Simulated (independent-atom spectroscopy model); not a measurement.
# X-ray reflectivity of MoSe₂ / Al / GaAs

Simulated: specular X-ray reflectivity by Parratt recursion with Névot-Croce roughness and Henke factors; no beam divergence or background; θ is the grazing angle of incidence, not 2θ. Photon energy 6930.3 eV; layers from the top.

```csv
layer,density (g/cm³),thickness (nm),roughness of its top (nm)
MoSe₂,6.06,37.6,0.92
Al,2.35,10.6,0.77
GaAs,5.32,substrate,0.99
```

| θ (°) | log₁₀ R |
| --- | --- |
| 0.07 | -0.01 |
| 0.09 | -0.01 |
| 0.11 | -0.02 |
| 0.13 | -0.02 |
| 0.15 | -0.02 |
| 0.17 | -0.03 |
| 0.19 | -0.03 |
| 0.21 | -0.04 |
| 0.23 | -0.04 |
| 0.25 | -0.05 |
| 0.27 | -0.05 |
| 0.29 | -0.06 |
| 0.31 | -0.07 |
| 0.33 | -0.09 |
| 0.35 | -0.12 |
| 0.37 | -0.18 |
| 0.39 | -0.38 |
| 0.41 | -0.79 |
| 0.43 | -0.68 |
| 0.45 | -1.12 |
| 0.47 | -1.43 |
| 0.49 | -1.22 |
| 0.51 | -1.32 |
| 0.53 | -1.56 |
| 0.55 | -1.74 |
| 0.57 | -1.95 |
| 0.59 | -1.97 |
| 0.61 | -1.77 |
| 0.63 | -1.74 |
| 0.65 | -2.01 |
| 0.67 | -2.81 |
| 0.69 | -2.54 |
| 0.71 | -2.02 |
| 0.73 | -1.94 |
| 0.75 | -2.19 |
| 0.77 | -2.98 |
| 0.79 | -3.27 |
| 0.81 | -2.47 |
| 0.83 | -2.30 |
| 0.85 | -2.44 |
| 0.87 | -2.91 |
| 0.89 | -3.70 |
| 0.91 | -3.22 |
| 0.93 | -2.92 |
| 0.95 | -2.90 |
| 0.97 | -3.04 |
| 0.99 | -3.21 |
| 1.01 | -3.39 |
| 1.03 | -3.66 |
| 1.05 | -3.80 |

The reflectivity stays below one half from 0.39° on. Away from its ends the grid shows 6 minima deeper than 0.02 in log₁₀ R, and log₁₀ R is -3.8 at 1.05°.
